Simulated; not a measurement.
## Does relaxation matter for the field gradients of InP with an In vacancy?

Start: a supercell of InP (zinc blende type, F-43m) built from an entry of the Crystallography Open Database (COD) (the entry's cell lengths or inner coordinates differ somewhat from later room-temperature determinations), with all atoms left at the host's positions.

```cif
data_In26P27
_symmetry_space_group_name_H-M 'F-43m'
_symmetry_Int_Tables_number 216
_cell_length_a 17.5830
_cell_length_b 17.5830
_cell_length_c 17.5830
_cell_angle_alpha 90.000
_cell_angle_beta 90.000
_cell_angle_gamma 90.000
loop_
_atom_site_label
_atom_site_type_symbol
_atom_site_symmetry_multiplicity
_atom_site_Wyckoff_symbol
_atom_site_fract_x
_atom_site_fract_y
_atom_site_fract_z
In1 In 48 h 0.1667 0.0000 0.1667
In4 In 16 e 0.3333 0.8333 0.1667
In8 In 16 e 0.6667 0.6667 0.3333
In14 In 24 f 0.5000 0.6667 0.5000
P27 P 16 e 0.0833 0.9167 0.0833
P28 P 24 g 0.2500 0.9167 0.2500
P32 P 48 h 0.5833 0.7500 0.4167
P40 P 16 e 0.4167 0.5833 0.4167
P53 P 4 c 0.7500 0.2500 0.7500
```

One atom of each set is listed; the run and its k-mesh use a cell of 53 atoms with edges of 12.43, 12.43, 12.43 Å.

Method: Kohn–Sham DFT, PBE, plane waves and PAW, scalar-relativistic, 420 eV cutoff, Γ-centred 2×2×2 k-points, Fermi–Dirac smearing 0.01 eV, cell charge -3.

The largest force at the start is 0.89 eV/Å. Relaxing the ions at fixed cell moves them by 0.367 Å at most (atom 29, P) and 0.128 Å rms.

```csv
site,moved (Å),first shell before,first shell after,V_zz before (10²¹ V/m²),η before
In1,0.159,4 P at 2.54 Å,4 P at 2.53–2.58 Å,-4.94,0.54
In4,0.034,4 P at 2.54 Å,4 P at 2.55–2.57 Å,1.35,0.00
In8,0.016,4 P at 2.54 Å,4 P at 2.55 Å,1.15,0.00
In14,0.028,4 P at 2.54 Å,4 P at 2.54–2.56 Å,-0.77,0.77
P27,0.367,3 In at 2.54 Å,3 In at 2.53 Å,-6.78,0.00
P28,0.033,4 In at 2.54 Å,4 In at 2.55–2.57 Å,-1.84,0.40
P32,0.032,4 In at 2.54 Å,4 In at 2.54–2.58 Å,0.96,0.30
P40,0.006,4 In at 2.54 Å,4 In at 2.56–2.57 Å,-0.12,0.00
```

Task: What are V_zz and η after the relaxation?

Result: 

| site | V_zz after | η after | change of V_zz |
| --- | --- | --- | --- |
| In1 | -8.20 | 0.03 | -3.26 |
| In4 | 2.07 | 0.00 | +0.72 |
| In8 | 1.07 | 0.00 | -0.08 |
| In14 | 1.69 | 0.91 | – |
| P27 | -1.98 | 0.00 | +4.80 |
| P28 | 0.43 | 0.91 | – |
| P32 | -0.81 | 0.83 | – |
| P40 | -0.091 | 0.00 | +0.03 |

The largest change of V_zz along a kept axis is on P27, from -6.78 to -1.98. In per cent, |V_zz| changes by +66 on In, -71 on P (all sites that start above 2). Where |V_zz| stays above 0.1 and the axes keep their order, η moves most on In1, from 0.54 to 0.03. On P28, P32, In14 the largest principal value lies along another axis in the second run, so the two V_zz can't be compared directly. Sites without a gradient aren't listed. The electronic state changes along with the positions (a gap opens), so the changes aren't those of geometry alone.

The defect repeats with the cell of 53 atoms, so it feels its images: sites between two images don't show the values beside a lone defect, and zeros or small values of η there can come from the images' arrangement. A uniform background compensates the cell's charge. Without spin–orbit coupling (the program notes it for In) the gradients can shift by some per cent, and by up to a factor of two, as the program warns.
Before: The run isn't spin-polarised, and a state with spin may lie lower. The defect cell has no gap above 0.1 eV on its mesh, so the values can hang on the smearing and the k-mesh. The neighbours have not yet relaxed around the defect (largest force 0.89 eV/Å), so a real crystal will differ.
After: With a gap of 0.6 eV on this mesh, small gradients can still move by 0.1 × 10²¹ V/m² or more as the k-mesh gets denser.

Of two timed runs behind this (inputs of 53 atoms), the shorter took 52 s of wall time and the longer 2.2 min, on 4 threads of Arm Neoverse V2. Launch command: `dft run input.yaml --threads 4 --pin off --max-ram 8192MiB --backend cpu --events-out ev --progress --plain --runs-dir out`. The machines were shared, and the program was a development build.
